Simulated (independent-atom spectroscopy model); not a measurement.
## Angle-resolved photoemission from 1.6 nm BaTiO₃ on SrTiO₃

Simulated: angle-resolved photoelectron peak ratio of a uniform film on a substrate, with effective attenuation lengths from TPP-2M inelastic mean free paths (nominal band gaps) corrected for elastic scattering by the single-scattering albedo, Dirac-Hartree-Slater cross sections, magic-angle geometry in the dipole approximation. Angles are from the surface normal. Film BaTiO₃ (5.53 g/cm³) on SrTiO₃ (5.12 g/cm³), photon energy 9251.7 eV, peaks Ba 2p3/2 (film) and Sr 2s (substrate).

Attenuation lengths: 5.41 nm for the film peak in the film, 8.88 nm for the substrate peak in the film and 9.01 nm in the substrate.

The ratio is R = R∞·[1 − exp(−d/(L_f cos θ))]/exp(−d/(L_s cos θ)), with L_f and L_s the first two lengths and R∞ = 2.511 the ratio of the bulk signals, which holds the third.

```
emission angle (°)  film/substrate ratio
                 0                 0.770
                10                 0.783
                20                 0.822
                30                 0.895
                40                  1.02
                45                  1.11
                50                  1.23
                55                  1.39
```
